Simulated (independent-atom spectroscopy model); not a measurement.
Calculated for a thin film: kinematic factor at the mean atomic weight, Rutherford cross section in the laboratory frame with L'Ecuyer screening, area = atoms × cross section. Energy loss, isotope splitting and nuclear resonances are left out, resolution is ideal, and atoms about as light as the ion give no peak. Conditions: 1.5 MeV ⁴He ions, scattering angle 170°.

Question: Which composition gives this spectrum?

```
energy (keV)  relative intensity
        1144                 8.8
        1205                17.3
        1338               100.0
```

In this model the signal per atom, relative to the largest, is 0.242 for the peak at 1144, 0.316 for the peak at 1205, 1.00 for the peak at 1338.

A. La₁₁Ni₄Ge₆
B. LaNiGe₃
C. LaNi₉Ge₄
D. LaNi₂Ge₂

Answer: A. Assignments: 1144 Ni, 1205 Ge, 1338 La. Intensity over signal per atom gives Ni 8.8/0.242 ≈ 36, Ge 17.3/0.316 ≈ 55, La 100.0/1.00 ≈ 100, in the ratio 4 : 6 : 11.
